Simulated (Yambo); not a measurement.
Material: a free-standing BN monolayer (symmetry P-6m2, slab cell 13.0 Å high) under biaxial strain of +3 % in the plane; a = b = 2.580 Å, c = 13.000 Å, α = β = 90.00°, γ = 120.00° (2 atoms in the cell). The PBEsol cell relaxed from Materials Project entry mp-685145 was given a biaxial strain of +3 % in the plane, and the atoms were relaxed again, with the Coulomb interaction truncated along z.

With PBEsol (pw.x of Quantum ESPRESSO, ONCV potentials, no spin-orbit coupling), the gap between the mesh's edge points (K → K) is 4.425 eV.

### Question
By how much does one-shot G0W0 (Yambo; 12×12×1 Γ-centred k mesh, 62 bands and a 8 Ry block in the screening, 62 bands in G with the Bruneval-Gonze terminator, plasmon pole fitted at 27.2 eV, slab-truncated Coulomb interaction, stochastic integration of W near q = 0) open this gap, and what gap results?

### Answer
The correction is 2.553 eV, giving 6.978 eV, 1.6 times the PBEsol value. Among the k points computed, the smallest G0W0 gap is 6.72 eV, K → Γ. Convergence of the G0W0 settings was not tested.
